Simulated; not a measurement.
C4H:
```
CELL_PARAMETERS angstrom
      2.52783     0.00000     0.00000
     -1.26392     2.18917     0.00000
      0.00000     0.00000    44.00000
ATOMIC_POSITIONS crystal
  C  0.33333 0.66667 0.42435
  C  0.66667 0.33333 0.43543
  C  0.66667 0.33333 0.47073
  C  0.00000 0.00000 0.48242
  C  0.00000 0.00000 0.51758
  C  0.33333 0.66667 0.52927
  C  0.33333 0.66667 0.56457
  C  0.66667 0.33333 0.57565
  H  0.33333 0.66667 0.39914
  H  0.66667 0.33333 0.60086
```
Free-standing layer in the xy plane with vacuum along z and no interaction between images.

Relaxed with PBE.

### Question
All from plane-wave PAW PBE, unless another level is named. Give the ionisation potential (Kohn–Sham).

### Answer
3.69 eV.

### Question
Give the valence-band maximum.

### Answer
at Γ.

### Question
Next, the electron affinity (Kohn–Sham)?

### Answer
0.89 eV.

Space group P-3m1 (diamond (111) sheet of 4 bilayers). The layer was typed in or built on a layer type; whether it exists free-standing was not checked. The PBE relaxation kept the symmetry of its start; whether a distortion lowers the energy is not shown.

Potentials: the later of the program's two PAW sets.

Edges and masses are those of Kohn–Sham bands, whose gap is no quasiparticle gap.
